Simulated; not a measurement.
TaS₂ in space group P6_3/mmc (No. 194; Ta on 2a, S on 4f, Ta on 2b, S on 4f) at seven volumes, LDA (plane waves, PAW), shape and atoms relaxed at each. One row is withheld.

| V (Å³/atom) | P (GPa) |
|---|---|
| 16.133 | 7.30 |
| 16.665 | 4.20 |
| 17.196 | 1.81 |
| 17.728 | -0.01 |
| 18.260 | ? |
| 18.792 | -2.00 |
| 19.324 | -2.38 |

Task: Fit the shown pressures and predict the withheld one.

Result: P = (3/2)B₀(x^(7/2) − x^(5/2))[1 + (3/4)(B′ − 4)(x − 1)] with x = (V₀/V)^(2/3). Least squares on the six rows gives V₀ = 17.747 Å³/atom, B₀ = 47.4 GPa, B′ = 10.94. At V = 18.260, x = 0.9812 and P = -1.15 GPa. The run itself gave -1.23 GPa.

The start of the workflow was typed in or built on a structure type; the Crystallography Open Database files this formula in space group No. 194, but the cells were not matched. This is the 4Hb stacking, in which octahedral and trigonal-prismatic layers alternate; the stable phase at ambient conditions is 2H, which has the same space group but only trigonal-prismatic layers. The cell was relaxed with LDA under the symmetry of its start; whether a distortion lowers the energy is not shown. No spin polarisation was allowed. A crystal of weakly bound layers computed without a dispersion correction: the cell and the soft elastic constants depend strongly on that. Scalar-relativistic: spin–orbit coupling is off unless named, which matters more the heavier the elements.

Potentials: the earlier of the program's two PAW sets. The files were generated under PBE; for other functionals the program regenerates the frozen cores, and for LDA and PBEsol the local potential too.
